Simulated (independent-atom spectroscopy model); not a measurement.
Ion backscattering of TbCO₄

Material: TbCO₄, density 5.067 g/cm³ (from a DFT-relaxed cell). Calculated for a thin film: kinematic factor at the mean atomic weight, Rutherford cross section in the laboratory frame with L'Ecuyer screening, area = atoms × cross section. Energy loss, isotope splitting and nuclear resonances are left out, resolution is ideal, and atoms about as light as the ion give no peak.

Input settings:

```yaml
task: "rbs"
elements: ["Tb", "C", "O"]
counts: [1, 1, 4]
density: 5.067   # g/cm^3
ion: "He"
ion_energy: 2.0   # MeV
scattering_angle: 165   # deg
```

Conditions: 2 MeV ⁴He ions, scattering angle 165°.

```
energy (keV)  assignment  relative intensity  kinematic factor  cross section (b/sr)
         512           C                0.69            0.2559                0.0384
         732           O                 5.4            0.3659                0.0757
        1811          Tb               100.0            0.9057                  5.59
```

Q: How do the shares of the listed intensity compare with the atomic fractions?

A: Tb: 94.2 % of the intensity, 16.7 % of the atoms; O: 5.1 % of the intensity, 66.7 % of the atoms; C: 0.6 % of the intensity, 16.7 % of the atoms. The Rutherford cross section grows roughly as Z².
